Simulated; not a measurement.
The calculation used DFT PBE, scalar-relativistic, plane waves, PAW. Settings: cutoff 420 eV, Γ-centred meshes spaced at most about 0.3 Å⁻¹, and about 0.25 Å⁻¹ or finer for metals (2π included), Gaussian smearing. Spin is collinear.

These are static total energies at zero pressure.

Compare these two cells of Tl₃Co, each relaxed at this level.

A. (parallel moments up to 1.8 μB)

```yaml
crystal:
  lattice:
    - [0.00000, 3.69440, 3.69440]
    - [3.69440, 0.00000, 3.69440]
    - [3.69440, 3.69440, 0.00000]
  atoms:
    - { symbol: Tl, position: [0.75000, 0.75000, 0.75000] }
    - { symbol: Tl, position: [0.50000, 0.50000, 0.50000] }
    - { symbol: Tl, position: [0.25000, 0.25000, 0.25000] }
    - { symbol: Co, position: [0.00000, 0.00000, 0.00000] }
```

B. (parallel moments up to 1.9 μB)

```yaml
crystal:
  lattice:
    - [4.62674, 0.00000, 0.00000]
    - [0.00000, 4.62674, 0.00000]
    - [0.00000, 0.00000, 4.62674]
  atoms:
    - { symbol: Tl, position: [0.00000, 0.50000, 0.50000] }
    - { symbol: Tl, position: [0.50000, 0.00000, 0.50000] }
    - { symbol: Tl, position: [0.50000, 0.50000, 0.00000] }
    - { symbol: Co, position: [0.00000, 0.00000, 0.00000] }
```

**Question.** Which form is favoured at zero pressure, and by what margin per atom?

**Answer.** B is lower, by 18 meV/atom. A has the BiF3 (D0_3) type, space group Fm-3m (No. 225), 25.2 Å³/atom and no gap on its mesh; B has the Cu3Au (L1_2) type, space group Pm-3m (No. 221), 24.8 Å³/atom and no gap. Counting all near atoms (those within 1.25 times the shortest distance at each site; a plus sign parts nearer from farther groups), A has Tl 8+6, Co 8+6 and B has Tl 12, Co 12. Even the lower one lies +0.62 eV/atom against the reference forms of the elements (uncorrected), so neither is stable at this level. In A, Tl on a site of symmetry -43m is surrounded by 4 Co at 3.20 Å, 4 Tl at 3.20 Å and 6 Tl at 3.69 Å; Tl on a site of symmetry m-3m has 8 Tl at 3.20 Å and 6 Co at 3.69 Å; Co has 8 Tl at 3.20 Å and 6 Tl at 3.69 Å. In B, around Tl lie 4 Co at 3.27 Å and 8 Tl at 3.27 Å; around Co lie 12 Tl at 3.27 Å. Both come from invented guesses.

The k mesh leaves some 4 meV/atom of noise in the energy of each metallic cell. These runs have no spin–orbit coupling, which can matter for Tl. The magnetic state reached may not be the lowest. Cells relaxed within their symmetry can be saddle points. Some candidate types were left out of the draw beforehand, so a known form may be missing.
